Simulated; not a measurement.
Relaxed GeTe (alpha-GeTe type, space group R3m):

```yaml
crystal:
  lattice:
    - [2.11331, 1.22012, 3.63992]
    - [-2.11331, 1.22012, 3.63992]
    - [0.00000, -2.44024, 3.63992]
  atoms:
    - { symbol: Ge, position: [0.23423, 0.23423, 0.23423] }
    - { symbol: Te, position: [0.76577, 0.76577, 0.76577] }
```

In this cell atom 1 (Ge, nearest neighbour Te at 2.852 Å; its periodic images, 4.2 Å or more away, move with it) is moved by u·(1.000, 0.000, 0.000) + v·(0.000, 1.000, 0.000); the rest is frozen.

Computed with PBE (plane waves to 420 eV, PAW, scalar-relativistic). k mesh 8×8×8 (Γ-centred), Fermi-Dirac smearing 0.05 eV. As the smearing reaches across the gap at some points, energies and forces of such displacements shift with the k mesh and the smearing. Fu and Fv are the components of the force on the atom. GeTe was relaxed with its symmetry unable to fall. Spin-orbit coupling is left out, though Te is heavy. The last digit holds for this mesh only.

Changes of Fv (eV/Å) from the point u = 0.000 Å, v = 0.000 Å when one coordinate moves alone (two changes are said to add if the coupling is within 5 % of the smaller one, nearly so within 20 %):

```json
[
 {"point": "u = 0.000 Å, v = -0.710 Å", "change": "4.168"},
 {"point": "u = 0.000 Å, v = -0.473 Å", "change": "1.844"},
 {"point": "u = 0.000 Å, v = -0.237 Å", "change": "0.541"},
 {"point": "u = -0.710 Å, v = 0.000 Å", "change": "-1.100"},
 {"point": "u = -0.473 Å, v = 0.000 Å", "change": "-0.431"},
 {"point": "u = -0.237 Å, v = 0.000 Å", "change": "-0.108"},
 {"point": "u = 0.237 Å, v = 0.000 Å", "change": "-0.108"},
 {"point": "u = 0.473 Å, v = 0.000 Å", "change": "-0.431"},
 {"point": "u = 0.710 Å, v = 0.000 Å", "change": "-1.100"},
 {"point": "u = 0.000 Å, v = 0.237 Å", "change": "-0.330"},
 {"point": "u = 0.000 Å, v = 0.473 Å", "change": "-0.932"},
 {"point": "u = 0.000 Å, v = 0.710 Å", "change": "-1.597"}
]
```

Problem. What is the change at u = -0.237 Å, v = 0.710 Å, where both move, and how far is it from the sum?

Solution. The sum of the single changes is -0.108 + (-1.597) = -1.705; the calculation gives -1.787, so the coupling contributes -0.082 (over 20 % of the smaller single change, not additive).

Problem. Do the two effects add at u = 0.710 Å, v = 0.237 Å? Give the computed change.

Solution. The sum of the single changes is -1.100 + (-0.330) = -1.430; the calculation gives -2.119, so the coupling contributes -0.689 (over 20 % of the smaller single change, not additive).

Problem. Do the two effects add at u = -0.473 Å, v = -0.473 Å? Give the computed change.

Solution. The sum of the single changes is -0.431 + (1.844) = 1.413; the calculation gives 1.714, so the coupling contributes 0.301 (over 20 % of the smaller single change, not additive).

(For displaced atoms, the force is minus the slope of the energy, and its curvature is a force constant, which sets phonon frequencies.)
